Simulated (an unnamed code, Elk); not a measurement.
# Core-level binding energy of Pt in AlPt

```xyz
8
Lattice="-3.0915 3.0915 3.0915 3.0915 -3.0915 3.0915 3.0915 3.0915 -3.0915" Properties=species:S:1:pos:R:3 pbc="T T T"
Al    0.0000    0.0000    0.0000
Al    0.0000    0.0000    3.0915
Al    0.0000    3.0915    0.0000
Al    3.0915    0.0000    0.0000
Pt   -1.5458    1.5458    1.5458
Pt    1.5458   -1.5458    1.5458
Pt    1.5458    1.5458   -1.5458
Pt    1.5458    1.5458    1.5458
```

The cell is Materials Project entry mp-10903, used as a structure alone.

Computed with Elk 11.2.3 (with local patches); functional LDA, scalar-relativistic. Settings: a Γ-centred 6×6×6 k mesh, Fermi–Dirac smearing of 0.082 eV, R·Kmax = 7, lmax = 8, sphere radii Al 2.11, Pt 2.69 bohr, no spin polarisation. Methods: all-electron APW+lo with Dirac cores.

Spin–orbit coupling is left out of the bands (the Dirac cores keep it), which matters for the heavy atoms. Elk's basis wasn't converged run by run.

Part or all of an electron is taken from a core state of atom 5 (Pt) and put into the lowest empty bands, so the cell stays neutral. The hole repeats at 5.4 Å and is shared by both spins, which makes its energy higher than that of a spin-polarised hole, most of all for deep s shells.

PAW puts the pressure of this cell at -9.83 GPa.

```csv
hole,ground-state level below the Fermi level (eV),ΔE per electron (eV),level below the new Fermi level (eV),valence charge drawn into the sphere (e)
0.50 in 3d5/2,2080.77,2095.09,2110.24,0.495
1.00 in 3d5/2,2080.77,2109.89,2140.09,?
```

(1) Fill in "valence charge drawn into the sphere (e)" for the row "1.00 in 3d5/2".

(2) Which two entries should agree by Slater's transition-state argument, and do they?

(3) What does the unnamed code give on PAW files with a hole dataset, in the same cell and mesh (cutoff 420 eV, files made under PBE, valence with spin)?

(4) Replace the atom by Au (the equivalent core). How alike is the screening?

Answers

(1) 0.957.

(2) The level at half a hole and the energy of the whole hole: 2110.24 against 2109.89 eV, a difference of 0.35 eV. The whole hole costs 29.1 eV more than the depth of the ground-state level.

(3) 3d 2141.59 eV. For p, d and f shells these are weighted means of the spin–orbit lines, which lie above the line of higher j. The two programs treat the hole's spin and the core's relativity in different ways, so their absolute values needn't agree.

(4) The sphere gains 0.980 e over the ground state, against 0.957 e of valence charge with the whole hole.

Wall-clock times with 8 atoms in the input: unnamed code, 12 s, on 2 threads of Intel Xeon Platinum 8375C (Ice Lake). The hosts were shared, so the times are rough. The unnamed code was a development build.
